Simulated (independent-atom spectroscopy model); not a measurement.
Simulated: specular X-ray reflectivity by Parratt recursion with Névot-Croce roughness and Henke factors; no beam divergence or background; θ is the grazing angle of incidence, not 2θ. Photon energy 17479.3 eV (λ = 0.7093 Å).

Q: A film of Cr lies on SiO₂ (density 2.2 g/cm³, roughness 0.99 nm). What thickness, density and surface roughness give this curve?

| θ (°) | log₁₀ R |
| --- | --- |
| 0.06 | -0.01 |
| 0.07 | -0.01 |
| 0.08 | -0.01 |
| 0.09 | -0.01 |
| 0.1 | -0.02 |
| 0.11 | -0.02 |
| 0.12 | -0.02 |
| 0.13 | -0.03 |
| 0.14 | -0.03 |
| 0.15 | -0.05 |
| 0.16 | -0.07 |
| 0.17 | -0.28 |
| 0.18 | -0.51 |
| 0.19 | -0.98 |
| 0.2 | -1.07 |
| 0.21 | -0.94 |
| 0.22 | -1.69 |
| 0.23 | -1.54 |
| 0.24 | -1.28 |
| 0.25 | -1.65 |
| 0.26 | -2.36 |
| 0.27 | -1.74 |
| 0.28 | -1.67 |
| 0.29 | -2.10 |
| 0.3 | -2.63 |
| 0.31 | -2.08 |
| 0.32 | -1.99 |
| 0.33 | -2.32 |
| 0.34 | -2.92 |
| 0.35 | -2.48 |
| 0.36 | -2.28 |
| 0.37 | -2.47 |
| 0.38 | -3.01 |
| 0.39 | -2.94 |
| 0.4 | -2.60 |
| 0.41 | -2.62 |
| 0.42 | -2.98 |
| 0.43 | -3.34 |
| 0.44 | -2.99 |
| 0.45 | -2.84 |
| 0.46 | -3.00 |
| 0.47 | -3.42 |
| 0.48 | -3.43 |
| 0.49 | -3.15 |
| 0.5 | -3.13 |
| 0.51 | -3.38 |
| 0.52 | -3.70 |
| 0.53 | -3.54 |
| 0.54 | -3.36 |
| 0.55 | -3.43 |
| 0.56 | -3.71 |
| 0.57 | -3.88 |
| 0.58 | -3.69 |
| 0.59 | -3.60 |
| 0.6 | -3.72 |
| 0.61 | -3.98 |
| 0.62 | -4.03 |
| 0.63 | -3.87 |
| 0.64 | -3.85 |
| 0.65 | -4.00 |

A: The curve was made with thickness 41.2 nm, density 6.72 g/cm³ and roughness 0.54 nm. In a fit the fringe spacing fixes the thickness, the fringe contrast, and the critical angle where the film's is the higher one, the density, and the decay at high angle the roughness. Three successive clear minima on this grid, from 0.52° to 0.62°, give λ/(2Δsin θ) ≈ 41 nm without a refraction correction.
